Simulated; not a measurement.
MgCdC2O6: reading a single point

```
Cd Mg C O
1.0
     2.42160    4.19433    0.00000
    -2.42160    4.19433    0.00000
     0.00000   -2.79622    5.28592
Cd Mg C O
1 1 2 6
Direct
  0.00000 0.00000 0.00000
  0.50000 0.50000 0.50000
  0.24350 0.24350 0.73050
  0.75650 0.75650 0.26950
  0.76180 0.76620 0.83670
  0.30870 0.76180 0.83670
  0.76620 0.30870 0.83670
  0.23820 0.23380 0.16330
  0.69130 0.23820 0.16330
  0.23380 0.69130 0.16330
```

Single point with PBE, no spin polarisation. Cutoff 420 eV, PAW datasets, 6×6×6 Γ-centred k mesh, fermi-dirac filling (width 0.1 eV).

(1) How is the charge shared?

(2) What happens at the Fermi level?

(3) What do density and ELF say about some of the short contacts?

(4) Which atom feels the largest force, and which way?

(5) Is it stable against the elements?

(6) What does the stress say?

Origin: a database entry at a rescaled volume. Caveats: many states at the Fermi level without spin polarisation, so a magnetic state may lie lower; forces this large suggest misplaced atoms in the database entry; atoms or cell far from equilibrium.

## Answers

(1) Bader charges in e: Mg +1.75, Cd +2.03, C +0.28, O -0.72. In the mean Cd gives up most and O takes most.

(2) It is a metal, with about 5.1 states/eV a cell as the mean within 0.25 eV of the Fermi level, mostly O p (69 %) and C p (26 %).

(3) Cd–O at 1.75 Å: least valence density 1.46 e/Å³ and ELF 0.37 there. Mg–O at 2.19 Å: least valence density 0.19 e/Å³ and ELF 0.04 there. C–O at 2.48 Å: least valence density 0.20 e/Å³ and ELF 0.17 there. Both are smooth PAW fields, read partly inside the augmentation spheres.

(4) The largest is on O7 (and as large on other atoms): 7.20 eV/Å, components (-4.20, 2.63, -5.22). It makes 163° with the line to a nearest neighbour, Cd1 at 1.75 Å, pointing away from it.

(5) 2.14 eV an atom against the elements' usual phases (free molecules for gases, crystals otherwise, with no correction for O₂ or N₂), so at this geometry it isn't bound against them. Relaxing would lower it.

(6) The pressure is 36.9 GPa (compression positive), so with the atoms held at these fractions the cell would first expand; the forces are large, so a full relaxation may end otherwise. The principal stresses 18.1, 46.3, 46.3 GPa differ, so its shape would change too.

Timing: the run behind this (10 atoms in its input) needed 81 s (wall time) on one thread (processor not recorded). The program was a development build.
